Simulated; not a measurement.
ZrO$_{2}$ in space group P4_2/nmc (No. 137; Zr on 2a, O on 4d) under volume change, r²SCAN in a plane-wave PAW code, shape and atoms relaxed at each volume.

```csv
V (Å³/atom),E − E(relaxed) (meV/atom),P (GPa),gap on the k-mesh (eV)
10.284,63.8,22.21,4.57
10.623,26.4,13.37,4.61
10.962,6.2,6.03,4.64
11.301,0.0,-0.01,4.60
11.640,5.4,-4.91,4.57
11.979,20.1,-8.80,4.55
12.318,42.1,-11.88,4.54
```

Q: What does a third-order Birch–Murnaghan fit give for V₀, B₀ and B′?

A: V₀ = 11.30 Å³/atom, B₀ = 179 GPa, B′ = 5.9.

This is a known high-temperature phase of the composition, computed here at zero temperature. The cell was relaxed with r²SCAN under the symmetry of its start; its stability against distortions is not shown here. The run is not spin-polarised. Scalar-relativistic: spin–orbit coupling is off unless named, which matters more the heavier the elements.

Potentials: the later of the program's two PAW sets.
